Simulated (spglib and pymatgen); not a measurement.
Simulated powder pattern, Cu Kα, λ = 1.54184 Å (kinematic, ideal powder, no thermal factors, no anomalous dispersion; the 14 strongest lines at most, above 1 %, up to 2θ = 90°):

```csv
2θ (°),I/Imax (%)
32.17,100
37.32,40
53.80,40
64.09,40
67.30,9.6
79.56,6.3
88.42,17
```

### Question
To which candidate does the pattern belong?
A) BN, R3m, hexagonal axes (No. 160), a = b = 2.5022 Å, c = 10.1188 Å, α = β = 90.00°, γ = 120.00°
B) BAs, F-43m (No. 216), a = b = c = 4.8193 Å, α = β = γ = 90.00°
C) InAs, P6₃mc (No. 186), a = b = 4.3114 Å, c = 7.0888 Å, α = β = 90.00°, γ = 120.00°
D) GaAs, P6₃mc (No. 186), a = b = 3.9936 Å, c = 6.5861 Å, α = β = 90.00°, γ = 120.00°

### Answer
B, BAs, F-43m (No. 216), a = b = c = 4.8193 Å, α = β = γ = 90.00°

Other candidates: BN, DFT-relaxed, Materials Project mp-13150; InAs, DFT-relaxed, Materials Project mp-1007652; GaAs, DFT-relaxed, Materials Project mp-8883.

Structure: Materials Project mp-10044, relaxed with DFT. By spglib and pymatgen, symprec 0.01 Å.
